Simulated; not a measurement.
An input:

Input:
```yaml
crystal:
  lattice:
    - [3.7026663464, 0.0, 0.0]
    - [-1.8513331732, 3.2066031177, 0.0]
    - [0.0, 0.0, 6.9567175557]
  atoms:
    - { symbol: Sn, position: [0.0, 0.0, 0.0] }
    - { symbol: S, position: [0.3333333333, 0.6666666667, 0.2124442199] }
    - { symbol: S, position: [0.6666666667, 0.3333333333, 0.7875557801] }
kpoints:
  mp_grid: { grid: [9, 9, 4] }
basis: { xc_grid: 2 }
hamiltonian:
  xc: pbe
  pseudopotentials: { kind: paw }
scf:
  occupations: { method: gaussian, width: 0.01 }
relax:
  f_tol: 0.01
  max_steps: 60
  cell: { stress_tol: 0.008 }
output: { eigenvalues: true }
```

Q: How many symmetry operations and irreducible k-points will the run report?

A: 12 operations, 43 of 324 k-points.

Q: With a cutoff of 420 eV, how many plane waves at Γ?

A: 1619.

It took about 40 core-seconds (a rough figure) on shared server cores.

Space group P-3m1 (CdI2 type). The cell was relaxed with PBE under the symmetry of its start. A crystal of weakly bound layers computed without a dispersion correction: the cell and the soft elastic constants depend strongly on that. Spin–orbit coupling is left out wherever it is not named.

Potentials: the later of the program's two PAW sets.

The program is a plane-wave DFT code.
